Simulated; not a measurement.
WO3:
Space group Pnma (No. 62); a = 15.651 Å, b = 3.730 Å, c = 3.773 Å, α = 90.00°, β = 90.00°, γ = 90.00°

```json
[
 {"atom": "W", "site": "4c", "symmetry": ".m.", "x": "0.0950", "y": "0.2500", "z": "0.0255"},
 {"atom": "O", "site": "4c", "symmetry": ".m.", "x": "0.2027", "y": "0.2500", "z": "0.0147"},
 {"atom": "O", "site": "4c", "symmetry": ".m.", "x": "0.4382", "y": "0.2500", "z": "0.4979"},
 {"atom": "O", "site": "4c", "symmetry": ".m.", "x": "0.0772", "y": "0.2500", "z": "0.5094"}
]
```

Relaxed with PBEsol.

**Question.** Which orbitals make up the states near the band edges in PBEsol in a plane-wave PAW code?

**Answer.** Top 1 eV of the valence band: O 2p 98 %. Bottom 1 eV of the conduction band: W 5d 80 %, O 2p 19 %. Projections are on Löwdin-orthogonalised atomic valence shells; empty p or d shells of many metals are not among them.

**Question.** Tabulate the density of states.

**Answer.** States/eV per cell of 16 atoms, in 0.25 eV bins, energy from the valence-band maximum.

```csv
E (eV),total,O 2p,W 5d,O 2s
-6.73,0.00,0.00,0.00,0.00
-6.48,11.92,7.58,3.36,0.06
-6.23,5.86,3.72,1.71,0.06
-5.98,7.21,4.67,1.96,0.10
-5.73,8.62,5.52,2.59,0.15
-5.48,11.97,7.53,3.92,0.23
-5.23,7.08,4.49,2.28,0.15
-4.98,5.46,3.53,1.70,0.11
-4.73,7.05,4.64,2.09,0.16
-4.48,9.68,6.56,2.61,0.25
-4.23,10.97,7.51,2.97,0.20
-3.98,13.68,9.03,4.23,0.17
-3.73,9.83,6.51,3.00,0.15
-3.48,9.77,6.59,2.86,0.16
-3.23,10.32,7.20,2.65,0.25
-2.98,12.66,9.05,2.75,0.49
-2.73,16.20,11.81,3.19,0.67
-2.48,11.58,9.13,1.84,0.28
-2.23,11.73,9.97,1.20,0.22
-1.98,12.09,10.71,0.83,0.20
-1.73,18.34,16.57,0.97,0.29
-1.48,20.13,18.60,0.86,0.24
-1.23,15.46,14.54,0.51,0.14
-0.98,13.54,13.02,0.27,0.07
-0.73,11.33,11.02,0.14,0.04
-0.48,11.24,11.04,0.08,0.03
-0.23,3.41,3.37,0.01,0.01
0.02,0.87,0.87,0.00,0.00
0.27,0.00,0.00,0.00,0.00
0.52,0.00,0.00,0.00,0.00
0.77,0.00,0.00,0.00,0.00
1.02,0.00,0.00,0.00,0.00
1.27,0.25,0.03,0.21,0.00
1.52,0.84,0.14,0.69,0.00
1.77,0.93,0.18,0.74,0.00
2.02,1.12,0.25,0.85,0.00
2.27,1.31,0.33,0.96,0.01
2.52,1.54,0.41,1.09,0.01
2.77,1.85,0.53,1.27,0.01
3.02,2.22,0.66,1.48,0.02
3.27,2.89,0.90,1.89,0.03
3.52,4.27,1.37,2.73,0.06
3.77,4.88,1.51,3.05,0.13
4.02,14.67,4.65,8.99,0.45
4.27,21.26,7.26,12.71,0.47
4.52,13.80,4.84,8.07,0.27
4.77,9.25,3.27,5.34,0.18
5.02,8.63,3.15,4.94,0.13
5.27,6.29,2.42,3.53,0.06
5.52,0.00,0.00,0.00,0.00
5.77,0.00,0.00,0.00,0.00
6.02,0.03,0.00,0.01,0.01
```

The start of the workflow was typed in or built on a structure type; the Crystallography Open Database files this formula in space group No. 62, but the cells were not matched. Whether it is the stable phase at ambient conditions was not checked. The cell was relaxed with PBEsol under the symmetry of its start; whether a distortion lowers the energy is not shown. The workflow began spin-polarised and lost its moments. No Hubbard U is applied. A crystal of weakly bound layers computed without a dispersion correction: the cell and the soft elastic constants depend strongly on that. Spin–orbit coupling is left out wherever it is not named.

Potentials: the earlier of the program's two PAW sets. The files were generated under PBE; for other functionals the program regenerates the frozen cores, and for LDA and PBEsol the local potential too.
